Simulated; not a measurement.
SnRu3C:
```yaml
crystal:
  lattice:
    - [4.09054, 0.00000, 0.00000]
    - [0.00000, 4.09054, 0.00000]
    - [0.00000, 0.00000, 4.09054]
  atoms:
    - { symbol: Sn, position: [0.00000, 0.00000, 0.00000] }
    - { symbol: Ru, position: [0.00000, 0.50000, 0.50000] }
    - { symbol: Ru, position: [0.50000, 0.00000, 0.50000] }
    - { symbol: Ru, position: [0.50000, 0.50000, 0.00000] }
    - { symbol: C, position: [0.50000, 0.50000, 0.50000] }
```

Relaxed with PBE. Special points in fractions of this cell's reciprocal vectors: Γ (0.000, 0.000, 0.000); X (0.000, 0.500, 0.000); M (0.500, 0.500, 0.000); R (0.500, 0.500, 0.500).

### Question
List the band energies nearest the Fermi level at these points for the unnamed program at the PBE with spin–orbit coupling level (PAW).

### Answer
In eV from the Fermi level; about four levels below and three above (degenerate sets whole), none deeper than 8.9 eV; points with the same levels are listed once.

```csv
k,below,above
Γ,-0.74 -0.74 -0.74 -0.74,0.76 0.76 1.00 1.00
X,-0.94 -0.94 -0.28 -0.28,1.10 1.10 1.33 1.33
M,-0.41 -0.41 -0.14 -0.14,1.48 1.48 1.63 1.63
R,-0.44 -0.44 -0.44 -0.44,0.76 0.76 0.89 0.89 0.89 0.89
```

Space group Pm-3m (anti-perovskite). The start of the workflow was typed in or built on a structure type; neither database checked (COD, Materials Project) lists it. Its standing as an ambient phase is unchecked. Symmetry was held in the PBE relaxation; whether a distortion lowers the energy is not shown. The run is not spin-polarised.

Potentials: the earlier of the program's two PAW sets.
